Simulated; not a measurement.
**Bi2VSe4 as a free-standing sheet: computed properties**

Bi2VSe4:
```yaml
crystal:
  lattice:
    - [4.07312, 0.00000, 0.00000]
    - [-2.03656, 3.52742, 0.00000]
    - [0.00000, 0.00000, 46.00000]
  atoms:
    - { symbol: Se, position: [0.00000, 0.00000, 0.60865] }
    - { symbol: Bi, position: [0.66667, 0.33333, 0.42617] }
    - { symbol: Se, position: [0.66667, 0.33333, 0.52842] }
    - { symbol: Bi, position: [0.33333, 0.66667, 0.57383] }
    - { symbol: Se, position: [0.33333, 0.66667, 0.47158] }
    - { symbol: V, position: [0.00000, 0.00000, 0.50000] }
    - { symbol: Se, position: [0.00000, 0.00000, 0.39135] }
```
The run is spin-polarised; directions of the spins, atom by atom: 0 0 0 0 0 ↑ 0.
Free-standing layer in the xy plane with vacuum along z and no interaction between images.

Method: DFT-PBE with PAW potentials. Lattice and atoms are relaxed at this level; other levels are named.

**Structure**

- In-plane lattice: a = 4.073 Å
- Distance between the outermost nuclei: 10.00 Å

**Electronic structure**

- Electronic character: metallic
- Work function: 4.26 eV

**Magnetism**

- Magnetic order = ferromagnetic
- Net moment = 0.43 μB per atom

Space group P-3m1 (MnBi2Te4-type). The layer was typed in or built on a layer type; whether it exists free-standing was not checked. The PBE relaxation kept the symmetry of its start; its stability against distortions is not shown here. The final state is ferromagnetic, the only order run, not a proven ground state. The cell computed holds one magnetic atom, so no antiferromagnetic order was within reach. No Hubbard U is applied. The compound may be a true metal, but semilocal functionals without U, or a wrong spin order, can also close a gap. Scalar-relativistic: spin–orbit coupling is off unless named, which matters more the heavier the elements.

Potentials: the later of the program's two PAW sets.
